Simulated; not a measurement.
A calculation with the unnamed code. Plane-wave DFT: an element X is put into a periodic supercell of the crystal below and the atoms relax. X is one of the candidates, and is told by the neutral defect's formation energy over the elements (uncorrected), its moments where the run had spin, and its relaxed neighbours, eight at most.

```
cell
1.0
     2.1357   -8.8689    0.0000
     2.1357    8.8689    0.0000
     0.0000    0.0000    4.2457
Ga La Ni
4 2 2
Direct
  0.5000 0.5000 0.0000
  0.0000 0.0000 0.5000
  0.2910 0.7090 0.5000
  0.7090 0.2910 0.5000
  0.1408 0.8592 0.0000
  0.8592 0.1408 0.0000
  0.4281 0.5719 0.5000
  0.5719 0.4281 0.5000
```

- host atoms in supercell: 16
- functional: PBE
- wave cutoff: 420 eV
- k mesh: 4, 4, 3
- k shift: 0.5, 0.5, 0 mesh steps
- gaussian smearing: 0.05 eV
- start displacement: 0.05 angstrom
- electrons started on: no chosen atoms
- candidate elements: N, Ti, Fe, Sr, Ba, Pb
- found formation energy: -0.156 eV

```tsv
supercell vector	supercell times a (host cell vectors)	supercell times b (host cell vectors)	supercell times c (host cell vectors)
A	1	1	1
B	1	1	-1
C	0	1	0
```

```tsv
change element	change kind	change place a (host cell vectors)	change place b (host cell vectors)	change place c (host cell vectors)
X	interstitial	1	1.5	-0.95
```

```
found neighbour element  found neighbour distance (angstrom)
                     Ga                                2.095
                     Ga                                2.095
                     La                                2.307
                     La                                2.307
```

Task: Which element is X?

Result: N.

Caveats: a metal with Cr, Mn, Fe, Co or Ni was run without spin, and may be magnetic; one random start near the defect, so other minima are possible; the supercell is small.

Wall times: PBE single point (16 atoms), 10 s; PBE cell relaxation (8 atoms), 1.7 min; PBE relaxation (17 atoms), 3 min. They ran on 8 threads of Arm Neoverse V1. Launch command: `dft run input.yaml --threads 8 --pin off --max-ram 14336MiB --backend cpu --events-out ev --progress --plain --runs-dir out`. Each time covers all that its run computed. The machines were shared, so the times are rough. The program was a development build.
